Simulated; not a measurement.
Ti2O3:
```cif
data_O18Ti12
_chemical_formula_sum 'Ti12 O18'
_space_group_name_H-M_alt 'R-3c :H'
_space_group_IT_number 167
_space_group_name_Hall '-R 3 2"c'
_cell_length_a 5.10222
_cell_length_b 5.10222
_cell_length_c 13.99662
_cell_angle_alpha 90.000
_cell_angle_beta 90.000
_cell_angle_gamma 120.000
loop_
_atom_site_label
_atom_site_type_symbol
_atom_site_symmetry_multiplicity
_atom_site_Wyckoff_symbol
_atom_site_fract_x
_atom_site_fract_y
_atom_site_fract_z
_atom_site_occupancy
Ti1 Ti 12 c 0.00000 0.00000 0.15480 1
O1 O 18 e 0.31229 0.31229 0.25000 1
```
(The calculation used a cell of 10 atoms; values per cell refer to that cell.)

Relaxed with PBE (plane waves, PAW). Indices refer to the conventional cell of R-3c, a = b = 5.1022 Å, c = 13.9966 Å, α = β = 90.00°, γ = 120.00°.

Problem. Simulate the powder diffraction pattern (Mo Kα, λ = 0.71073 Å; lines above 1 %) up to 2θ = 45°.

Solution. Simulated powder pattern, Mo Kα, λ = 0.71073 Å (kinematic, ideal powder, no thermal factors, no anomalous dispersion; the 30 strongest lines at most, above 1 %, up to 2θ = 45°):

```
2θ (°)  d (Å)  I/Imax (%)                    hkl
------  -----  ----------  ---------------------
10.92   3.736          59             (0 1 -1 2)
14.89   2.743          75             (1 0 -1 4)
16.01   2.551          70             (1 1 -2 0)
17.52   2.333         4.9                 (0006)
18.27   2.238          33             (1 1 -2 3)
19.42   2.107         6.4             (2 0 -2 2)
21.93   1.868          32             (0 2 -2 4)
23.83   1.722         100             (1 1 -2 6)
25.27   1.624         7.4             (1 2 -3 2)
27.27   1.507          29             (2 1 -3 4)
27.92   1.473          46             (3 0 -3 0)
30.89   1.334          16            (1 0 -1 10)
31.04   1.328         4.2             (1 1 -2 9)
32.35   1.276         8.8             (2 2 -4 0)
33.16   1.245         6.5  (3 0 -3 6)+(0 3 -3 6)
33.57   1.230         2.6             (2 2 -4 3)
34.24   1.207         4.3             (3 1 -4 2)
34.98   1.182         8.3            (0 2 -2 10)
35.48   1.166         3.5             (0 0 0 12)
35.79   1.157         8.2             (1 3 -4 4)
37.03   1.119          20             (2 2 -4 6)
38.01   1.091         1.9             (0 4 -4 2)
38.69   1.073          12            (2 1 -3 10)
39.15   1.061         2.6            (1 1 -2 12)
39.43   1.053         2.4             (4 0 -4 4)
42.75   0.975         1.1            (0 1 -1 14)
42.81   0.974         6.6             (3 2 -5 4)
43.25   0.964         6.5             (4 1 -5 0)
44.21   0.944         1.4  (4 1 -5 3)+(1 4 -5 3)
```

The workflow started from a Materials Project entry (that database holds measured and hypothetical structures alike); the Crystallography Open Database files this formula in space group No. 167, but the cells were not matched. Its standing as an ambient phase is unchecked. The PBE relaxation kept the symmetry of its start; its stability against distortions is not shown here. No spin polarisation was allowed.

Potentials: the later of the program's two PAW sets.
